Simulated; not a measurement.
NiGe:
```cif
data_Ge4Ni4
_chemical_formula_sum 'Ni4 Ge4'
_space_group_name_H-M_alt 'Pnma'
_space_group_IT_number 62
_space_group_name_Hall '-P 2ac 2n'
_cell_length_a 5.27619
_cell_length_b 3.46847
_cell_length_c 5.81720
_cell_angle_alpha 90.000
_cell_angle_beta 90.000
_cell_angle_gamma 90.000
loop_
_atom_site_label
_atom_site_type_symbol
_atom_site_symmetry_multiplicity
_atom_site_Wyckoff_symbol
_atom_site_fract_x
_atom_site_fract_y
_atom_site_fract_z
_atom_site_occupancy
Ni1 Ni 4 c 0.00503 0.25000 0.80623 1
Ge1 Ge 4 c 0.19105 0.25000 0.41333 1
```

Relaxed with r²SCAN.

Q: Decompose the optical modes at the zone centre into irreducible representations, and say which are infrared and Raman allowed.

A: Point group mmm: Γ_opt = 4Ag + 2Au + 2B1g + 3B1u + 4B2g + B2u + 2B3g + 3B3u. Infrared: B1u, B2u, B3u. Raman: Ag, B1g, B2g, B3g.

Q: Assign frequencies (DFPT, DFT-r²SCAN with PAW potentials).

A: B1g 103, Ag 139, B1u 143, Au 156, Ag 158, B3g 160, B2g 161, B3u 168, Au 183, Ag 199, B3g 200, B3u 202, B2g 218, B2g 222, B1u 229, B2u 239, B1g 243, Ag 258, B3u 260, B2g 279, B1u 279 cm⁻¹.

Subscripts of B labels follow the axes of the standard setting.

The r²SCAN relaxation kept the symmetry of its start. No spin polarisation was allowed. As this level gives no gap, phonon frequencies hold no LO–TO term and depend on the k-mesh and smearing (Fermi–Dirac, 0.1 eV here).

Potentials: the earlier of the program's two PAW sets. The files were generated under PBE; for other functionals the program regenerates the frozen cores, and for LDA and PBEsol the local potential too.
